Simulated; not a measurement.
An input:

Input:
```yaml
crystal:
  lattice:
    - [4.4567679271, 0.0, 0.0]
    - [-2.2283839636, 3.8596742437, 0.0]
    - [0.0, 0.0, 2.5299699051]
  atoms:
    - { symbol: C, position: [0.4478913805, 0.8957827611, 0.25] }
    - { symbol: C, position: [0.1042172389, 0.5521086195, 0.25] }
    - { symbol: C, position: [0.4478913805, 0.5521086195, 0.25] }
    - { symbol: C, position: [0.5521086195, 0.1042172389, 0.75] }
    - { symbol: C, position: [0.8957827611, 0.4478913805, 0.75] }
    - { symbol: C, position: [0.5521086195, 0.4478913805, 0.75] }
kpoints:
  mp_grid: { grid: [7, 7, 11] }
basis: { xc_grid: 2 }
hamiltonian:
  xc: pbe
  pseudopotentials: { kind: paw }
scf:
  occupations: { method: gaussian, width: 0.01 }
relax:
  f_tol: 0.01
  max_steps: 60
  cell: { stress_tol: 0.03 }
output: { eigenvalues: true }
```

Question: How many symmetry operations and irreducible k-points will the run report?

Answer: 24 operations, 48 of 539 k-points.

Question: With a cutoff of 420 eV, how many plane waves at Γ?

Answer: 879.

It took roughly 6 core-seconds on shared server cores.

Space group P6_3/mmc. The start of the workflow was typed in or built on a structure type. Its sites differ from those of the usual phase in this space group: another stacking or structure type. The PBE relaxation kept the symmetry of its start; whether a distortion lowers the energy is not shown.

Potentials: the later of the program's two PAW sets.

The program is a plane-wave DFT code.
